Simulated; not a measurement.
WSe2:
```
CELL_PARAMETERS angstrom
      3.30261     0.00000     0.00000
     -1.65130     2.86014     0.00000
      0.00000     0.00000    13.22578
ATOMIC_POSITIONS crystal
  W  0.66667 0.33333 0.75000
  W  0.33333 0.66667 0.25000
  Se 0.33333 0.66667 0.87579
  Se 0.66667 0.33333 0.12421
  Se 0.66667 0.33333 0.37579
  Se 0.33333 0.66667 0.62421
```

Relaxed with r²SCAN+D4.

Task: Give charges and volumes of the independent atoms from Bader basins, plane-wave PAW r²SCAN+D4.

Result: 

| atom | Bader charge (e) | Bader volume (Å³) |
|---|---|---|
| W1 | +1.18 | 14.2 |
| Se3 | -0.59 | 24.1 |

Space group P6_3/mmc. Symmetry was held in the r²SCAN+D4 relaxation; phonons on a q-mesh show no instability. No spin polarisation was allowed. Spin–orbit coupling is left out wherever it is not named.

Potentials: the later of the program's two PAW sets.
